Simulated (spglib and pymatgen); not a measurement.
**PdS: a form to analyse**

The cell below is in an arbitrary setting: basis, origin, orientation and order of atoms are not standard.

```
CELL_PARAMETERS angstrom
     -5.95476     0.50120    -7.08587
     -0.58942    -3.12444    -5.63738
     -4.35172    -7.55404    -2.78897
ATOMIC_POSITIONS crystal
  Pd 0.62504 0.86813 0.92104
  Pd 0.12504 0.59466 0.95195
  Pd 0.12504 0.88301 0.19451
  Pd 0.12504 0.30631 0.70939
  Pd 0.62504 0.09466 0.45195
  Pd 0.62504 0.32119 0.98286
  Pd 0.37504 0.84466 0.45195
  Pd 0.87504 0.34466 0.45195
  S  0.85348 0.86516 0.64548
  S  0.85348 0.86728 0.25842
  S  0.39660 0.32416 0.25842
  S  0.35348 0.98022 0.14442
  S  0.35348 0.75222 0.75948
  S  0.39660 0.32204 0.64548
  S  0.89660 0.20910 0.75948
  S  0.89660 0.43710 0.14442
```

Question: Determine the space group and list the independent atoms.

Answer: Tetragonal, point group 4/m, Pearson symbol tP16; the primitive cell holds 16 atoms. Sites, in one of the equivalent choices of origin:

Space group P4₂/m (No. 84); a = 6.4722 Å, b = 6.4722 Å, c = 6.6355 Å, α = 90.00°, β = 90.00°, γ = 90.00°

```tsv
atom	site	symmetry	x	y	z
Pd	4j	m..	0.4691	0.2574	0.0000
Pd	2e	-4..	0.0000	0.0000	0.2500
Pd	2c	2/m..	0.0000	0.5000	0.0000
S	8k	1	0.1935	0.3075	0.2284
```

Structure: Materials Project mp-20250, relaxed with DFT. (spglib and pymatgen; tolerance 0.01 Å.)
